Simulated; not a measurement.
Crystals of one space group, with the same sites and like axis ratios (Cmcm), relaxed and computed with an electronic-structure code at the PBE level (PAW).

| crystal | a (Å) | V (Å³/atom) | ΔH_f (eV/atom) |
|---|---|---|---|
| TiSi2 | (withheld) | (withheld) | (withheld) |
| ZrSi2 | 3.706 | 16.80 | -0.67 |
| Si2Rh | 3.767 | 15.25 | -0.19 |
| HfSi2 | 3.684 | 16.38 | -0.56 |

Question: What belongs in the gaps?

Answer: 
- TiSi2, a (Å): 3.546
- TiSi2, V (Å³/atom): 14.35
- TiSi2, ΔH_f (eV/atom): -0.56

Constructed cells (a structure type filled with these elements, in neither database checked): Si2Rh, Cmcm (Si on 4c, Si on 4c, Rh on 4c). All cells were relaxed under the symmetry of their starts (and spin orders); stability against distortions was not tested throughout. Rows with no word on spin ran without spin polarisation. Scalar-relativistic: spin–orbit coupling is off unless named, which matters more the heavier the elements.

Potentials: the later of the program's two PAW sets.

Formation energies count from the lowest solids of the elements computed at the same level, not from gases.
